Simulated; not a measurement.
YH$_{2}$Si$_{2}$:
```xyz
5
Lattice="3.2115 0.0000 0.0000 -1.6057 2.7812 0.0000 0.0000 0.0000 41.0000" Properties=species:S:1:pos:R:3 pbc="T T F"
H      0.0000     1.8541    16.7132
Si     0.0000     1.8541    18.2148
Y      0.0000     0.0000    20.5000
Si     1.6057     0.9271    22.7852
H      1.6057     0.9271    24.2868
```
The layer is periodic in x and y and isolated along z.

Relaxed with PBE. Special points in fractions of this cell's reciprocal vectors: Γ (0.000, 0.000, 0.000); M (0.500, 0.000, 0.000); K (0.333, 0.333, 0.000).

Question: List the band energies nearest the Fermi level at these points for PBE (plane waves, PAW).

Answer: In eV from the Fermi level; about four levels below and three above (degenerate sets whole), none deeper than 8.9 eV; points with the same levels are listed once.

```json
[
 {"k": "Γ", "below": "-5.22 -4.03 -1.34", "above": "2.27 2.27 3.14"},
 {"k": "M", "below": "-3.50 -2.92 -2.26 -0.62", "above": "1.92 2.65 3.32"},
 {"k": "K", "below": "-2.23 -2.02 -2.02 -1.35", "above": "2.23 2.23 3.77 3.77"}
]
```

Space group P-3m1 (H-capped MSi2 (111) trilayer-type). The layer was typed in or built on a layer type; whether it exists free-standing was not checked. The PBE relaxation kept the symmetry of its start; whether a distortion lowers the energy is not shown. The run is not spin-polarised. Scalar-relativistic: spin–orbit coupling is off unless named, which matters more the heavier the elements.

Potentials: the later of the program's two PAW sets.
